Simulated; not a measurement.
TaS2:
```cif
data_S4Ta2
_chemical_formula_sum 'Ta2 S4'
_space_group_name_H-M_alt 'P 1'
_space_group_IT_number 1
_cell_length_a 13.40270
_cell_length_b 13.40270
_cell_length_c 13.40270
_cell_angle_alpha 14.393
_cell_angle_beta 14.393
_cell_angle_gamma 14.393
loop_
_space_group_symop_operation_xyz
  'x, y, z'
loop_
_atom_site_label
_atom_site_type_symbol
_atom_site_fract_x
_atom_site_fract_y
_atom_site_fract_z
_atom_site_occupancy
Ta1 Ta 0.08303 0.08303 0.08303 1
Ta2 Ta 0.91720 0.91720 0.91720 1
S1 S 0.37763 0.37763 0.37763 1
S2 S 0.54474 0.54474 0.54474 1
S3 S 0.78844 0.78844 0.78844 1
S4 S 0.62297 0.62297 0.62297 1
```

Relaxed with PBE.

Problem. Which orbitals make up the states near the Fermi level in DFT-PBE with PAW potentials?

Solution. Within 0.5 eV of the Fermi level: Ta 5d 71 %, S 3p 24 %. Projections are on Löwdin-orthogonalised atomic valence shells; empty p or d shells of many metals are not among them.

Problem. Tabulate the density of states.

Solution. States/eV per cell of 6 atoms, in 0.25 eV bins, energy from the Fermi level.

```
E (eV)  total  S 3p  Ta 5d  S 3s
------  -----  ----  -----  ----
-7.85    0.00  0.00   0.00  0.00
-7.60    0.00  0.00   0.00  0.00
-7.35    0.00  0.00   0.00  0.00
-7.10    0.00  0.00   0.00  0.00
-6.85    0.00  0.00   0.00  0.00
-6.60    0.62  0.35   0.17  0.01
-6.35    0.85  0.49   0.22  0.02
-6.10    1.34  0.77   0.35  0.07
-5.85    1.79  1.06   0.44  0.09
-5.60    2.75  1.66   0.60  0.16
-5.35    3.38  2.03   0.81  0.21
-5.10    7.16  4.74   1.74  0.19
-4.85    4.85  3.31   1.13  0.12
-4.60    2.99  1.85   0.96  0.08
-4.35    4.80  3.26   1.22  0.14
-4.10    6.14  3.89   1.55  0.36
-3.85    9.94  6.48   2.67  0.47
-3.60    5.71  3.58   1.80  0.19
-3.35    2.71  1.85   0.68  0.08
-3.10    3.31  2.44   0.67  0.08
-2.85    8.38  6.39   1.67  0.12
-2.60    4.98  3.77   0.99  0.09
-2.35    4.13  3.06   0.91  0.06
-2.10    5.59  4.26   1.13  0.04
-1.85    4.01  3.17   0.71  0.03
-1.60    4.96  4.07   0.70  0.11
-1.35    2.92  2.53   0.29  0.05
-1.10    2.49  2.21   0.20  0.02
-0.85    1.00  0.47   0.47  0.02
-0.60    0.87  0.28   0.54  0.02
-0.35    2.51  0.64   1.68  0.03
-0.10    4.17  0.95   2.99  0.05
0.15     3.53  0.78   2.58  0.04
0.40     2.20  0.54   1.57  0.02
0.65     1.59  0.46   1.07  0.01
0.90     1.70  0.60   1.04  0.01
1.15     1.99  0.66   1.25  0.01
1.40     1.67  0.52   1.08  0.01
1.65     1.73  0.46   1.19  0.01
1.90     1.62  0.36   1.19  0.01
2.15     1.86  0.30   1.46  0.01
2.40     2.14  0.22   1.79  0.01
2.65     2.22  0.24   1.80  0.01
2.90     5.43  1.22   3.76  0.04
3.15     6.35  1.94   3.95  0.10
3.40     4.72  1.04   3.22  0.11
3.65     6.49  1.68   3.95  0.21
3.90     5.93  1.79   3.36  0.19
4.15     5.31  1.61   2.79  0.21
4.40     3.59  1.18   1.88  0.13
4.65     1.58  0.52   0.75  0.09
```

Space group R3m. The first step of the workflow began from a Materials Project structure, measured or hypothetical; the Crystallography Open Database copy checked does not list it. It is not the phase usual at ambient conditions (space group No. 164). Symmetry was held in the PBE relaxation; whether a distortion lowers the energy is not shown. The workflow began spin-polarised and lost its moments. A crystal of weakly bound layers computed without a dispersion correction: the cell and the soft elastic constants depend strongly on that. Scalar-relativistic: spin–orbit coupling is off unless named, which matters more the heavier the elements.

Potentials: the later of the program's two PAW sets.
